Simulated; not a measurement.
CsCl:
```cif
data_ClCs
_chemical_formula_sum 'Cs1 Cl1'
_space_group_name_H-M_alt 'P 1'
_space_group_IT_number 1
_cell_length_a 4.06859
_cell_length_b 4.06859
_cell_length_c 4.06859
_cell_angle_alpha 90.000
_cell_angle_beta 90.000
_cell_angle_gamma 90.000
loop_
_space_group_symop_operation_xyz
  'x, y, z'
loop_
_atom_site_label
_atom_site_type_symbol
_atom_site_fract_x
_atom_site_fract_y
_atom_site_fract_z
_atom_site_occupancy
Cs1 Cs 0.00000 0.00000 0.00000 1
Cl1 Cl 0.50000 0.50000 0.50000 1
```

Relaxed with PBEsol. Plane-wave PAW PBEsol gives a gap of 5.23 eV.

### Question
What gap does HSE06 give on the same cell (PAW)?

### Answer
6.64 eV, 1.42 eV more. The hybrid was solved on a coarser mesh and at special points; the gap given is the minimum over both.

```
k  v1 PBEsol  c1 PBEsol  v1 HSE06  c1 HSE06
-  ---------  ---------  --------  --------
Γ       0.00       5.23      0.00      6.64
R      -1.23       8.60       [?]       [?]
M      -0.09       5.85       [?]       [?]
X      -0.28       6.33       [?]       [?]
```

### Question
Top valence (v1) and lowest conduction level (c1) in eV from each method's valence maximum (which need not be a listed point): supply the withheld HSE06 values.

### Answer

- M, v1 HSE06: -0.10
- M, c1 HSE06: 7.32
- R, v1 HSE06: -1.27
- R, c1 HSE06: 10.16
- X, v1 HSE06: -0.29
- X, c1 HSE06: 7.79

Cost on shared cores: the PBEsol run (SCF on a 7×7×7 mesh, then bands and DOS) around 18 core-seconds (rough), the HSE06 run (SCF on 5×5×5, then a few points) roughly 110 core-seconds; the tasks are unlike.

Space group Pm-3m (CsCl type). The PBEsol relaxation kept the symmetry of its start. Spin–orbit coupling is left out wherever it is not named.

Potentials: the earlier of the program's two PAW sets. The files were generated under PBE; for other functionals the program regenerates the frozen cores, and for LDA and PBEsol the local potential too.
